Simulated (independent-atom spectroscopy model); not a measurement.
X-ray reflectivity of LiF / Si

Simulated: specular X-ray reflectivity by Parratt recursion with Névot-Croce roughness and Henke factors; no beam divergence or background; θ is the grazing angle of incidence, not 2θ. Photon energy 8047.8 eV; layers from the top.

```tsv
layer	density (g/cm³)	thickness (nm)	roughness of its top (nm)
LiF	2.48	3.84	0.77
Si	2.33	substrate	0.76
```

(θ (°), log₁₀ R): (0.100, 0.00), (0.150, -0.01), (0.200, -0.03), (0.250, -0.85), (0.300, -1.43), (0.350, -1.83), (0.400, -2.15), (0.450, -2.42), (0.500, -2.66), (0.550, -2.88), (0.600, -3.08), (0.650, -3.26), (0.700, -3.44), (0.750, -3.60), (0.800, -3.76), (0.850, -3.90), (0.900, -4.05), (0.950, -4.18), (1.000, -4.32), (1.050, -4.45), (1.100, -4.58), (1.150, -4.71), (1.200, -4.85), (1.250, -4.98), (1.300, -5.12), (1.350, -5.25), (1.400, -5.39), (1.450, -5.53), (1.500, -5.68), (1.550, -5.82), (1.600, -5.97), (1.650, -6.11), (1.700, -6.26), (1.750, -6.40), (1.800, -6.55), (1.850, -6.69), (1.900, -6.84), (1.950, -6.98), (2.000, -7.12), (2.050, -7.27)

The reflectivity stays below one half from 0.25° on. Away from its ends the grid shows no minima deeper than 0.02 in log₁₀ R, and log₁₀ R is -7.3 at 2.05°.
